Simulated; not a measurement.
Ti₂Te₂P:
```yaml
crystal:
  lattice:
    - [1.82519, 1.05377, 9.94964]
    - [-1.82519, 1.05377, 9.94964]
    - [0.00000, -2.10755, 9.94964]
  atoms:
    - { symbol: Ti, position: [0.62227, 0.62227, 0.62227] }
    - { symbol: Ti, position: [0.37773, 0.37773, 0.37773] }
    - { symbol: Te, position: [0.22837, 0.22837, 0.22837] }
    - { symbol: Te, position: [0.77163, 0.77163, 0.77163] }
    - { symbol: P, position: [0.00000, 0.00000, 0.00000] }
```

Relaxed with r²SCAN. Special points in fractions of this cell's reciprocal vectors: Γ (0.000, 0.000, 0.000); T (0.500, 0.500, 0.500); H2 (0.826, 0.174, 0.500); H0 (0.500, -0.174, 0.174); L (0.500, 0.000, 0.000); S0 (0.337, -0.337, 0.000); S2 (0.663, 0.000, 0.337); F (0.500, 0.000, 0.500).

List the band energies nearest the Fermi level at these points for plane-wave PAW r²SCAN.

In eV from the Fermi level; about four levels below and three above (degenerate sets whole), none deeper than 8.9 eV; points with the same levels are listed once.

```
k                           below           above
--  -----------------------------  --------------
Γ   -0.86 -0.86 -0.40 -0.10 -0.10  0.21 1.08 1.08
T         -0.84 -0.84 -0.10 -0.10  0.53 1.06 1.06
H2        -3.28 -2.83 -2.21 -2.18  0.96 0.96 1.06
L         -1.55 -1.35 -1.09 -0.81  1.37 1.40 1.41
S0        -3.28 -2.82 -2.22 -2.17  0.93 1.02 1.03
F         -2.31 -1.24 -0.95 -0.80  1.38 1.41 1.43
```

Space group R-3m. The first step of the workflow began from a Materials Project structure, measured or hypothetical; the Crystallography Open Database copy checked does not list it. Its standing as an ambient phase is unchecked. The cell was relaxed with r²SCAN under the symmetry of its start; whether a distortion lowers the energy is not shown. No spin polarisation was allowed. A crystal of weakly bound layers computed without a dispersion correction: the cell and the soft elastic constants depend strongly on that. With an odd number of electrons in the cell and no spin polarisation, the count alone makes it a metal. Spin–orbit coupling is left out wherever it is not named.

Potentials: the later of the program's two PAW sets.
